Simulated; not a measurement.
Mg3ZnO4 in space group Cmmm (No. 65; Pearson symbol oS16), PBE (plane waves, PAW), all energies at zero smearing, with the estimated change up to a 700 eV cutoff added, with one set of potentials and settings (totals compare only within such a set). Cell of 8 atoms (3 Mg, 1 Zn, 4 O): -11369.018 eV.

```json
[
 {"element": "Mg", "reference phase": "P6_3/mmc, 2 atoms in the cell", "E (eV/atom)": "-1923.8026"},
 {"element": "Zn", "reference phase": "C2/m, 3 atoms in the cell", "E (eV/atom)": "-3319.0295"},
 {"element": "O", "reference phase": "C2/m, 4 atoms in the cell, spin-polarised", "E (eV/atom)": "-565.0000"}
]
```

Formation energy per atom, worked out: (-11369.018 − 3×(-1923.8026) − 1×(-3319.0295) − 4×(-565.0000))/8 = -2.323 eV/atom (-224 kJ per mol of atoms), at 0 K, without zero-point energy or fitted corrections.

The first step of the workflow began from a Materials Project structure, measured or hypothetical; the Crystallography Open Database copy checked does not list it. With Mg and Zn taken as one species the cell has the higher symmetry Fm-3m, so it may be an ordered model of a mixed-site phase. Whether it is the stable phase at ambient conditions was not checked. The PBE relaxation kept the symmetry of its start; phonons on a q-mesh show no instability. The references are the lowest solids computed at this level, not always the standard phases (solids in place of the gases).

Potentials: the later of the program's two PAW sets.
